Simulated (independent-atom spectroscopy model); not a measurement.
# X-ray reflectivity of Ni / GaAs

Model calculation of the specular X-ray reflectivity by Parratt recursion with Névot-Croce roughness and Henke factors; no beam divergence or background; θ is the grazing angle of incidence, not 2θ. Photon energy 17479.3 eV; layers from the top.

```tsv
layer	density (g/cm³)	thickness (nm)	roughness of its top (nm)
Ni	8.28	2.04	0.55
GaAs	5.32	substrate	0.68
```

```csv
θ (°),log₁₀ R
0.1,-0.03
0.15,-0.37
0.2,-1.14
0.25,-1.53
0.3,-1.84
0.35,-2.11
0.4,-2.36
0.45,-2.61
0.5,-2.85
0.55,-3.11
0.6,-3.37
0.65,-3.63
0.7,-3.91
0.75,-4.20
0.8,-4.49
0.85,-4.77
0.9,-5.04
0.95,-5.29
1,-5.51
1.05,-5.70
1.1,-5.88
1.15,-6.05
1.2,-6.23
1.25,-6.41
1.3,-6.61
1.35,-6.82
1.4,-7.05
1.45,-7.29
1.5,-7.53
1.55,-7.79
1.6,-8.06
1.65,-8.33
1.7,-8.61
1.75,-8.89
```

The reflectivity stays below one half from 0.15° on. Away from its ends the grid shows no minima deeper than 0.02 in log₁₀ R, and log₁₀ R is -8.9 at 1.75°.
